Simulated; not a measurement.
# Is this CsH6 stable against decomposition?

These are results of DFT PBE, scalar-relativistic, plane waves, PAW, not measurements. All cells share a 420 eV cutoff and Γ-centred k meshes spaced at most about 0.3 Å⁻¹ (about 0.25 or finer for metals, 2π included). No spin polarisation.

Energies over the elements count from the elements' standard structures at the same level (H₂ as a molecule), with no fitted energy shifts.

These are static total energies at zero pressure. No dispersion correction is applied, so the spacing and binding between layers, chains or molecules are poorly described (CsH6 P-62m). With hydrogen, zero-point motion can shift formation energies by some tens of meV/atom.

The competitors are the elements and 1 reference phase of this chemical system (from databases or known types: CsH), relaxed at the same level; other known phases may be missing.

The candidate was reached from: random cell.

```yaml
crystal:
  lattice:
    - [5.53361, 0.00000, 0.00000]
    - [-2.76681, 4.79225, 0.00000]
    - [0.00000, 0.00000, 9.17848]
  atoms:
    - { symbol: Cs, position: [0.00000, 0.00000, 0.00000] }
    - { symbol: H, position: [0.29138, 0.92167, 0.50000] }
    - { symbol: H, position: [0.07833, 0.36971, 0.50000] }
    - { symbol: H, position: [0.63029, 0.70862, 0.50000] }
    - { symbol: H, position: [0.92167, 0.29138, 0.50000] }
    - { symbol: H, position: [0.36971, 0.07833, 0.50000] }
    - { symbol: H, position: [0.70862, 0.63029, 0.50000] }
```

Question: Is it stable, and against what?

Answer: Not stable. Its formation energy is 0.022 eV/atom. The lowest competing mixture at this composition is this:

| phase | space group | source | share of atoms | ΔE_f (eV/atom) |
| --- | --- | --- | --- | --- |
| H₂ gas | - | element | 0.7143 | 0.000 |
| CsH | Fm-3m (No. 225) | textbook type | 0.2857 | -0.161 |

The mixture lies at -0.046 eV/atom, and the candidate lies 68 meV/atom above it. The candidate matches no cell in the subsets of the Crystallography Open Database and the Materials Project at hand. At finite temperature the entropy of the gas favours decomposition further. It holds H–H pairs as short as in free H₂ molecules (shortest 0.75 Å).
